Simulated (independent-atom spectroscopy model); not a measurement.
**X-ray reflectivity of PbS / Ru / NbN / ZnO / SiO₂**

Simulated: specular X-ray reflectivity by Parratt recursion with Névot-Croce roughness and Henke factors; no beam divergence or background; θ is the grazing angle of incidence, not 2θ. Photon energy 8047.8 eV; layers from the top.

| layer | density (g/cm³) | thickness (nm) | roughness of its top (nm) |
| --- | --- | --- | --- |
| PbS | 6.69 | 29.5 | 0.15 |
| Ru | 10.64 | 4.23 | 0.76 |
| NbN | 7.71 | 15.7 | 0.22 |
| ZnO | 5.51 | 7.97 | 0.83 |
| SiO₂ | 2.2 | substrate | 0.74 |

| θ (°) | log₁₀ R |
| --- | --- |
| 0.07 | -0.02 |
| 0.09 | -0.02 |
| 0.11 | -0.03 |
| 0.13 | -0.04 |
| 0.15 | -0.04 |
| 0.17 | -0.05 |
| 0.19 | -0.06 |
| 0.21 | -0.07 |
| 0.23 | -0.08 |
| 0.25 | -0.10 |
| 0.27 | -0.12 |
| 0.29 | -0.15 |
| 0.31 | -0.20 |
| 0.33 | -0.33 |
| 0.35 | -0.72 |
| 0.37 | -0.62 |
| 0.39 | -0.76 |
| 0.41 | -1.76 |
| 0.43 | -1.35 |
| 0.45 | -1.05 |
| 0.47 | -1.11 |
| 0.49 | -1.40 |
| 0.51 | -3.00 |
| 0.53 | -1.65 |
| 0.55 | -1.32 |
| 0.57 | -1.50 |
| 0.59 | -1.85 |
| 0.61 | -2.13 |
| 0.63 | -3.83 |
| 0.65 | -2.09 |
| 0.67 | -1.63 |
| 0.69 | -1.68 |
| 0.71 | -2.13 |
| 0.73 | -3.08 |
| 0.75 | -3.21 |
| 0.77 | -2.78 |
| 0.79 | -2.30 |
| 0.81 | -2.12 |
| 0.83 | -2.27 |
| 0.85 | -2.81 |
| 0.87 | -3.69 |
| 0.89 | -3.18 |
| 0.91 | -2.76 |
| 0.93 | -2.54 |
| 0.95 | -2.57 |
| 0.97 | -2.96 |
| 0.99 | -3.56 |
| 1.01 | -3.17 |
| 1.03 | -3.10 |
| 1.05 | -3.29 |

The reflectivity stays below one half from 0.33° on. Away from its ends the grid shows 7 minima deeper than 0.02 in log₁₀ R, and log₁₀ R is -3.3 at 1.05°. Above the critical angle this step would barely resolve the fastest fringes.
